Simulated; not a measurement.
**Question.** Each is relaxed and computed with DFT-LDA with PAW potentials. Which is the only one with a gap?
A. SrO, NiAs type
B. NiSb, NiAs type
C. HfC, NiAs type
D. NbC, NiAs type

**Answer.** A, SrO, NiAs type. SrO: gap 2.94 eV (indirect); NiSb: metal; HfC: metal; NbC: metal. Not the usual ambient phase: SrO, NiAs type; HfC, NiAs type; NbC, NiAs type. All cells were relaxed under the symmetry of their starts (and spin orders); stability against distortions was not tested throughout. Rows with no word on spin ran without spin polarisation. Spin–orbit coupling is left out wherever it is not named.

Potentials: the later of the program's two PAW sets.
